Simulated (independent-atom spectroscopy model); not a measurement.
Computed as the mass-weighted sum of elemental attenuation coefficients from the Elam tables. Densities come from database cells, mostly DFT-relaxed, and some compounds are hypothetical. Photon energy 30 keV.

Task: Order these materials by narrow-beam half-value layer (mm), smallest first.
A. Rb₃NiF₇ (4.079 g/cm³)
B. La₃AlFeS₇ (4.429 g/cm³)
C. In₂Rh₃S₂ (8.004 g/cm³)
D. CoTeO₃ (6.286 g/cm³)
E. Gd₃Ga₂Ni₆ (8.974 g/cm³)
F. EuAl (5.466 g/cm³)

Result: C (0.0268), E (0.0599), F (0.102), A (0.131), D (0.167), B (0.212).
